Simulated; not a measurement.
A starting guess for Sc4N3O:

```
CELL_PARAMETERS angstrom
      4.51094     0.00000     0.00000
      0.00000     4.51094     0.00000
      0.00000     0.00000     4.51094
ATOMIC_POSITIONS crystal
  Sc 0.00000 0.50000 0.50000
  Sc 0.00000 0.00000 0.00000
  Sc 0.50000 0.50000 0.00000
  Sc 0.50000 0.00000 0.50000
  O  0.50000 0.50000 0.50000
  N  0.50000 0.00000 0.00000
  N  0.00000 0.50000 0.00000
  N  0.00000 0.00000 0.50000
```

**Question.** What pressure does DFT-PBEsol with PAW potentials find here?

**Answer.** -8.2 GPa.

**Question.** Cell and atoms are relaxed under the start's symmetry. What changes?

**Answer.** The volume shrinks by 4.1 % and the energy changes by -13 meV/atom; space group Pm-3m. Structure at the end of this first relaxation, on a coarse k-mesh:
```
CELL_PARAMETERS angstrom
      4.44792     0.00000     0.00000
      0.00000     4.44792     0.00000
      0.00000     0.00000     4.44792
ATOMIC_POSITIONS crystal
  Sc 0.00000 0.50000 0.50000
  Sc 0.00000 0.00000 0.00000
  Sc 0.50000 0.50000 0.00000
  Sc 0.50000 0.00000 0.50000
  O  0.50000 0.50000 0.50000
  N  0.50000 0.00000 0.00000
  N  0.00000 0.50000 0.00000
  N  0.00000 0.00000 0.50000
```

The start of the workflow was typed in or built on a structure type; neither database checked (COD, Materials Project) lists it. Whether it is the stable phase at ambient conditions was not checked. The PBEsol relaxation kept the symmetry of its start; whether a distortion lowers the energy is not shown. No spin polarisation was allowed.

Potentials: the earlier of the program's two PAW sets. The files were generated under PBE; for other functionals the program regenerates the frozen cores, and for LDA and PBEsol the local potential too.
